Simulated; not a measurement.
## Varying the input for RbMg

The reference input for the program (plane-wave DFT with PAW):

```yaml
crystal:
  lattice:
    - [4.926403, 0.0, 0.0]
    - [0.0, 2.100575, 15.543725]
    - [0.0, -2.100575, 15.543725]
  atoms:
    - { symbol: Rb, position: [0.0, 0.038392, 0.038392] }
    - { symbol: Rb, position: [0.0, 0.277822, 0.277822] }
    - { symbol: Rb, position: [0.5, 0.906668, 0.906668] }
    - { symbol: Mg, position: [0.0, 0.665594, 0.665594] }
    - { symbol: Mg, position: [0.5, 0.603073, 0.603073] }
    - { symbol: Mg, position: [0.5, 0.175117, 0.175117] }
basis:
  ecutwfc: 420
kpoints:
  mp_grid: { grid: [4, 4, 4] }
hamiltonian:
  xc: pbe
scf:
  occupations: { method: gaussian, width: 0.1 }
output:
  forces: true
  stress: true
  eigenvalues: true
```

Command:

```bash
dft run input.yaml --threads 1 --pin off --max-ram 1331MiB --backend cpu --events-out ev --progress --plain --runs-dir out
```

The run converges in 9 SCF iterations on 21 irreducible k-points: pressure 0.08 GPa, largest force 0.075 eV/Å, no gap.

Settings here are deliberately varied, not converged. Each trial's input is given as a difference from the reference's; energies are extrapolated to zero smearing where there is one, and pressure is positive in compression. Charged cells sit in a uniform background, and their pressures hang on that convention.

Trial 1:

```diff
 crystal:
+  symmetry: { detect: false }
+total_charge: 0.1
 basis:
-  ecutwfc: 420
+  ecutwfc: 60
 scf:
+  max_iter: 300
```

How does this run end?

It warns that the cutoff lies under the recommended one, 420 eV for these potentials. The SCF settles after 12 iterations, but the program refuses the result:

```text
Error: refused after 12 iterations: one_centre_occupation = 2.45e0 (threshold 2.00e0); read on the Mg atom at site 4 (counted from 0), in its partial waves of l = 1. The loop had accepted its state. The figure is how many electrons the atom's PAW partial-wave expansion lays in one spin orbital inside its sphere …
```

Trial 2:

```diff
 basis:
-  ecutwfc: 420
+  ecutwfc: 380
 hamiltonian:
-  xc: pbe
+  xc: pw92
 scf:
-  occupations: { method: gaussian, width: 0.1 }
+  occupations: { method: methfessel_paxton, width: 0.087 }
```

What happens?

The run converges in 9 SCF iterations on 21 irreducible k-points: pressure -0.69 GPa, largest force 0.106 eV/Å, no gap. It warns that the cutoff lies under the recommended one, 420 eV for these potentials.

Trial 3:

```diff
 hamiltonian:
-  xc: pbe
+  xc: revpbe
 scf:
-  occupations: { method: gaussian, width: 0.1 }
+  occupations: { method: tetrahedron_uncorrected }
```

What does the program give?

The run converges in 10 SCF iterations on 21 irreducible k-points: pressure 0.47 GPa, largest force 0.131 eV/Å, no gap. It warns that the printed bands weren't solved further after the SCF. Forces of revPBE on these PAW sets can be off by 10 %.

Trial 4:

```diff
 kpoints:
-  mp_grid: { grid: [4, 4, 4] }
+  mp_grid: { grid: [2, 2, 1] }
```

What happens?

The run converges in 9 SCF iterations on 4 irreducible k-points: energy 56.4 meV per atom below the reference, pressure -0.14 GPa, largest force 0.092 eV/Å, no gap. It warns that the mesh lowers the symmetry.

Cost: 5 timed runs behind this (inputs of 6 atoms; 1 unconverged or failed) lasted 1.9 to 14 s of wall time each (median 9.4 s), on one thread (processor not recorded). For example: PBE single point (2 runs), 1.9 to 10 s each; revPBE single point, 14 s. The times give a sense of scale, and aren't a controlled comparison. The program was a development build.
